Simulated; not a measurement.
Ti3AlC:
```cif
data_CAlTi3
_chemical_formula_sum 'Ti3 Al1 C1'
_space_group_name_H-M_alt 'P 1'
_space_group_IT_number 1
_cell_length_a 4.17865
_cell_length_b 4.17865
_cell_length_c 4.17865
_cell_angle_alpha 90.000
_cell_angle_beta 90.000
_cell_angle_gamma 90.000
loop_
_space_group_symop_operation_xyz
  'x, y, z'
loop_
_atom_site_label
_atom_site_type_symbol
_atom_site_fract_x
_atom_site_fract_y
_atom_site_fract_z
_atom_site_occupancy
Ti1 Ti 0.50000 0.50000 0.00000 1
Ti2 Ti 0.00000 0.50000 0.50000 1
Ti3 Ti 0.50000 0.00000 0.50000 1
Al1 Al 0.00000 0.00000 0.00000 1
C1 C 0.50000 0.50000 0.50000 1
```

Relaxed with PBE.

Decompose the optical modes at the zone centre into irreducible representations, and say which are infrared and Raman allowed.

Point group m-3m: Γ_opt = 3T1u + T2u. Infrared: T1u. Raman: none.

Assign frequencies (DFPT, the unnamed program at the PBE level (PAW)).

T1u 223, T1u 254, T2u 258, T1u 680 cm⁻¹.

Space group Pm-3m (anti-perovskite). The first step of the workflow began from a Materials Project structure, measured or hypothetical; the Crystallography Open Database copy checked does not list it. Its standing as an ambient phase is unchecked. The PBE relaxation kept the symmetry of its start; of distortions, only those at the zone centre were tested. No spin polarisation was allowed. As this level gives no gap, phonon frequencies hold no LO–TO term and depend on the k-mesh and smearing (Fermi–Dirac, 0.1 eV here).

Potentials: the later of the program's two PAW sets.
